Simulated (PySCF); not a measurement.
**Cl2In+ (SMILES [Cl][In+][Cl]): properties at several levels of theory**

**Molecular properties.** Highest occupied level: -16.48 eV (M06-2X/def2-TZVPD, PySCF) [1]. Highest occupied level: -16.51 eV (M06-2X/def2-TZVPD, PySCF) [2]. Highest occupied level: -13.79 eV (PBE/def2-TZVPD, PySCF) [1]. Mean static polarisability: 53.0 bohr³ (M06-2X/def2-TZVPD, PySCF) [1]. Mean static polarisability: 52.2 bohr³ (M06-2X/def2-TZVPD, PySCF) [2]. Mean static polarisability: 55.8 bohr³ (PBE/def2-TZVPD, PySCF) [1]. Orbital gap: 8.24 eV (M06-2X/def2-TZVPD, PySCF) [2]. Orbital gap: 8.08 eV (M06-2X/def2-TZVPD, PySCF) [1]. Orbital gap: 3.59 eV (PBE/def2-TZVPD, PySCF) [1].

[1] gas phase, geometry B3LYP-D3(BJ)/def2-TZVP. [2] gas phase, geometry r2SCAN-D4/def2-TZVP.

Each value carries the errors of the level beside it; levels differ from row to row.
